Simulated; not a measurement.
A starting guess for BeSnN$_{2}$:

```yaml
crystal:
  lattice:
    - [1.55153, 0.89577, 5.98370]
    - [-1.55153, 0.89577, 5.98370]
    - [0.00000, -1.79155, 5.98370]
  atoms:
    - { symbol: Sn, position: [0.50000, 0.50000, 0.50000] }
    - { symbol: Be, position: [0.00000, 0.00000, 0.00000] }
    - { symbol: N, position: [0.89221, 0.89221, 0.89221] }
    - { symbol: N, position: [0.10779, 0.10779, 0.10779] }
```

What pressure and largest force component does PBE in a plane-wave PAW code find here?

12.6 GPa and 5.64 eV/Å.

Cell and atoms are relaxed under the start's symmetry. What changes?

The volume grows by 1.6 % and the energy changes by -750 meV/atom; space group R-3m. Structure at the end of this first relaxation, on a 9×9×9 k-mesh:
```yaml
crystal:
  lattice:
    - [1.66514, 0.96137, 5.27658]
    - [-1.66514, 0.96137, 5.27658]
    - [0.00000, -1.92273, 5.27658]
  atoms:
    - { symbol: Sn, position: [0.50000, 0.50000, 0.50000] }
    - { symbol: Be, position: [0.00000, 0.00000, 0.00000] }
    - { symbol: N, position: [0.90327, 0.90327, 0.90327] }
    - { symbol: N, position: [0.09673, 0.09673, 0.09673] }
```

The start of the workflow was typed in or built on a structure type; neither database checked (COD, Materials Project) lists it. Its standing as an ambient phase is unchecked. The cell was relaxed with PBE under the symmetry of its start; its stability against distortions is not shown here. Scalar-relativistic: spin–orbit coupling is off unless named, which matters more the heavier the elements.

Potentials: the later of the program's two PAW sets.
